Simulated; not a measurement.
Here is the system:

MnN:
```yaml
crystal:
  lattice:
    - [2.90733, 0.00000, 0.00000]
    - [-1.45367, 2.51782, 0.00000]
    - [0.00000, 0.00000, 5.17394]
  atoms:
    - { symbol: Mn, position: [0.66667, 0.33333, 0.98800] }
    - { symbol: Mn, position: [0.33333, 0.66667, 0.48800] }
    - { symbol: N, position: [0.66667, 0.33333, 0.63400] }
    - { symbol: N, position: [0.33333, 0.66667, 0.13400] }
```
The run is spin-polarised; directions of the spins, atom by atom: ↑ ↑ 0 0.

This is the PBEsol-relaxed structure.

Problem. All from the unnamed program at the PBEsol level (PAW), unless another level is named. Give the electronic character.

Solution. metallic (no gap).

Problem. And the density of states at the Fermi level?

Solution. 0.74 states/eV per atom (mean over ±0.08 eV).

Problem. And the formation energy from the elements (no fitted shifts)?

Solution. -0.30 eV/atom.

Space group P6_3mc (wurtzite). The workflow started from a Materials Project entry (that database holds measured and hypothetical structures alike); the Crystallography Open Database copy checked does not list it. Whether it is the stable phase at ambient conditions was not checked. The cell was relaxed with PBEsol under the symmetry of its start; whether a distortion lowers the energy is not shown. Magnetic state: ferromagnetic, chosen from 5 collinear starts compared on coarse meshes (ties went to the first, and starts can fall back to one state), not a proven ground state. No Hubbard U is applied. The references are the lowest solids computed at this level, not always the standard phases (solids in place of the gases).

Potentials: the later of the program's two PAW sets.
